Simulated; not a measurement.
SiGe (CsCl type, Pm-3m) at seven volumes, the unnamed program at the PBEsol level (PAW), scaled uniformly. One row is withheld.

```csv
V (Å³/atom),P (GPa)
14.872,10.10
15.362,6.20
15.852,?
16.342,0.00
16.833,-2.38
17.323,-4.29
17.813,-5.92
```

### Question
Fit the shown pressures and predict the withheld one.

### Answer
P = (3/2)B₀(x^(7/2) − x^(5/2))[1 + (3/4)(B′ − 4)(x − 1)] with x = (V₀/V)^(2/3). Least squares on the six rows gives V₀ = 16.344 Å³/atom, B₀ = 85.1 GPa, B′ = 4.90. At V = 15.852, x = 1.0206 and P = 2.80 GPa. The run itself gave 2.85 GPa.

The cell is a constructed one: a structure type filled with these elements; neither database checked (COD, Materials Project) lists it. Its standing as an ambient phase is unchecked. The PBEsol relaxation kept the symmetry of its start. At this level the phase is mechanically unstable.

Potentials: the earlier of the program's two PAW sets. The files were generated under PBE; for other functionals the program regenerates the frozen cores, and for LDA and PBEsol the local potential too.
